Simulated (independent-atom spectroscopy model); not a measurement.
**Electron backscattering and penetration of MoPd₂**

Material: MoPd₂, density 11.503 g/cm³ (from a DFT-relaxed cell). Monte Carlo simulation with 6000 electron tracks, free-atom Dirac elastic cross sections and the Joy-Luo stopping power; no straggling, secondaries or channelling.

Beam tilt 60° from the normal.

| beam (keV) | backscatter coefficient | mean exit energy / beam energy | depth holding 99 % of tracks (nm) | median deposition depth (nm) | radius holding 90 % of exits (nm) |
| --- | --- | --- | --- | --- | --- |
| 5 | 0.55 | 0.78 | 83 | 20 | 49 |
| 15 | 0.56 | 0.80 | 450 | 120 | 280 |
| 25 | 0.57 | 0.82 | 1100 | 280 | 600 |

Run: 0.85 s of CPU time on 1 thread of Intel(R) Xeon(R) Processor @ 2.60GHz (shared host), peak memory 0.87 GiB.
